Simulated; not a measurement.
## Na$_{5}$CoSeO$_{2}$ in the program, settings compared

Run with:

```bash
dft run input.yaml --threads 1 --pin off --max-ram 2560MiB --backend cpu --events-out ev --progress --plain --runs-dir out
```

Input:

```yaml
crystal:
  lattice:
    - [4.606421, 0.0, 0.0]
    - [0.0, 4.606421, 0.0]
    - [0.0, 0.0, 8.070779]
  atoms:
    - { symbol: Na, position: [0.0, 0.0, 0.5] }
    - { symbol: Se, position: [0.5, 0.5, 0.5] }
    - { symbol: Na, position: [0.0, 0.5, 0.2558] }
    - { symbol: Na, position: [0.5, 0.0, 0.2558] }
    - { symbol: Na, position: [0.0, 0.5, 0.7442] }
    - { symbol: Na, position: [0.5, 0.0, 0.7442] }
    - { symbol: Co, position: [0.0, 0.0, 0.0] }
    - { symbol: O, position: [0.0, 0.0, 0.2187] }
    - { symbol: O, position: [0.0, 0.0, 0.7813] }
  symmetry: { tolerance: 0.0003 }
kpoints:
  mp_grid: { grid: [4, 4, 3], shift: [0, 0, 0] }
magnetization:
  spin_polarized: false
scf:
  occupations: { method: fermi_dirac, width: 0.048 }
hamiltonian:
  pseudopotentials: { kind: paw }
  xc: pbe
basis:
  ecutwfc: 420
output:
  forces: true
  stress: true
  eigenvalues: true
```

Origin of the cell: a known structure type with other elements, at an estimated volume, so it need not be a known compound.

Output of this run (shortened):

```
Pseudopotentials: kind: paw
Pseudopotential: Na, paw, valence charge 9, recommended cutoff 420 eV (normal), Na.paw
Pseudopotential: Se, paw, valence charge 16, recommended cutoff 420 eV (normal), Se.paw
Pseudopotential: Co, paw, valence charge 17, recommended cutoff 420 eV (normal), Co.paw
Pseudopotential: O, paw, valence charge 6, recommended cutoff 420 eV (normal), O.paw
Functional definition: PBE
  exchange = pbe_x(kappa = kappa, mu = beta*pi^2/3)
  correlation = pbe_c(beta = beta)
Crystal: 9 atoms, lattice volume = 171.255 Å³
Basis set: ecut = 420 eV, 3347 PW (Γ), exchange–correlation on 64×64×108 points (8 copies of the dense FFT grid, shifted against one another)
Bands: 54, of which v1, the nominal top of the filled ones, is band 45 counted from 1 (44 counted from 0)
Symmetry: 16 space group operations
[… 10 lines left out …]
Initial density: superposition of atomic densities (neutral atoms: chi_scale 0, normalization atom), corrected by the library's trained network
Functional: x = pbe(κ = 0.804, μ = 0.219515), c = pbe(β = 0.066725)
SCF iter   1: F=—  HF=-19166.032296 eV  Δρ=3.77e-3  dr2=1.21e-2  defer=3
SCF iter   2: F=—  HF=-19166.031884 eV  Δρ=2.78e-3  dr2=3.35e-3  defer=28
SCF iter   3: F=—  HF=-19166.031110 eV  Δρ=1.06e-3  dr2=1.98e-3  defer=28
SCF iter   4: F=—  HF=-19166.031092 eV  Δρ=9.18e-4  dr2=1.33e-3  defer=28
SCF iter   5: F=—  HF=-19166.031098 eV  Δρ=6.53e-4  dr2=6.47e-4  defer=28
SCF iter   6: F=—  HF=-19166.031176 eV  Δρ=7.59e-4  dr2=7.48e-4  defer=28
SCF iter   7: F=—  HF=-19166.031112 eV  Δρ=2.87e-4  dr2=1.43e-4  defer=28
SCF iter   8: F=—  HF=-19166.031081 eV  Δρ=1.09e-4  dr2=1.70e-5  defer=28
SCF iter   9: F=—  HF=-19166.030502 eV  Δρ=5.24e-5  dr2=3.71e-6  defer=28
SCF iter  10: F=—  HF=-19166.030503 eV  Δρ=1.33e-5  dr2=1.87e-7  defer=28
SCF iter  11: F=-19166.030503 eV  HF=-19166.030503 eV  Δρ=6.94e-6  dr2=4.13e-8
SCF 1 converged in 11 iterations: F = -19166.030503 eV  dr2 = 4.13e-8
SCF converged after 11 iterations
Free energy (F): -19166.030503 eV
Harris-Foulkes:  -19166.030503 eV  (|F-HF|=1.65e-8)
Internal energy: -19165.899392 eV  (E = F + TS)
E sigma→0 (E₀):  -19165.964948 eV
Entropy (-TS):   -0.131110 eV (-14.568 meV/atom)
Fermi energy:    5.267718 eV
--- Per-component energies (eV) ---
  E_band       = -1944.013386
  E_kinetic    = 1528.290650
  E_local      = -14618.278816  (includes V_loc(G=0)·N_el)
  E_nonlocal   = 534.448063
  E_hartree    = 5948.427081
  E_xc         = -606.962859
  E_vxc        = -743.634916  (∫ρ·V_xc dr)
  E_paw        = -5059.165739  (= ΣΔE_a)
  E_vpaw       = -541.681324  (= ΣTr[D̂ρ^β])
  E_aug_tail   = 0.004180  (compensation charges beyond the density's cutoff)
  E_ewald      = -6892.661953
  E_smearing   = -0.131110  (= −TS)
  Σ components = -19166.030503   (vs F -19166.030503, Δ=0.00e0)
--- Forces (eV/Å), atoms counted from 1 ---
  atom   1  Na     0.000000    -0.000000     0.000000
  atom   2  Se    -0.000000    -0.000000     0.000000
  atom   3  Na    -0.000000     0.000000    -0.349626
  atom   4  Na     0.000000     0.000000    -0.349626
  atom   5  Na    -0.000000     0.000000     0.349626
  atom   6  Na     0.000000     0.000000     0.349626
  atom   7  Co    -0.000000    -0.000000     0.000000
  atom   8  O      0.000000     0.000000    -0.372074
  atom   9  O      0.000000     0.000000     0.372074
  max |Σ_I F_I| component: 5.55e-17 eV/Å
--- Stress (GPa, compression-positive) ---
        1.675819       0.000000       0.000000
        0.000000       1.675819       0.000000
        0.000000       0.000000      -0.410154
  P = ⅓ Tr σ = 0.9805 GPa (9.805 kbar)
```

The same input was run again with these changes:

1. `kpoints.mp_grid.shift` [0, 0, 0] → [0.5, 0.5, 0.5]
2. `basis.ecutrho_ratio` default → 9
3. `scf.eigensolver.kind` default → davidson; `basis.precision` default → f64; `scf.mixing.algorithm` default → broyden; `scf.mixing.beta` default → 0.3
4. `scf.max_iter` default → "yes please"

```tsv
run	end	SCF iterations	P (GPa)	max force component (eV/Å)	gap on mesh (eV)	moment (μB)	ΔE(σ→0) (meV/atom)
base	converged	11	0.98	0.372	none	–	0
1	converged	12	0.95	0.379	none	–	-1.23
2	converged	11	0.98	0.372	none	–	0.00
3	converged	14	0.98	0.372	none	–	0.00
4	input refused	0	–	–	–	–	–
```

Energies are compared only where functional, datasets, charge and starting cell are the same.

Caveats of the base run: no spin polarisation, so a magnetic state may lie lower; the k mesh is coarse if the cell is a metal.

The base run ran for 14 s of wall time on 1 CPU thread(s) of a shared host, from the program's own first density.
